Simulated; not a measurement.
BeTe (zinc blende), relaxed and computed with several functionals (plane waves, PAW).

```csv
functional,a (Å),gap (eV),B₀ by P(V) fit (GPa)
PBE,5.664,2.03,56.4
HSE06,5.631,2.66,60.8
LDA,5.554,1.79,63.7
```

All cells were relaxed under the symmetry of their starts (and spin orders); stability against distortions was not tested throughout. Scalar-relativistic: spin–orbit coupling is off unless named, which matters more the heavier the elements.

Potentials: the earlier of the program's two PAW sets. The files were generated under PBE; for other functionals the program regenerates the frozen cores, and for LDA and PBEsol the local potential too.

The program is a plane-wave DFT code.
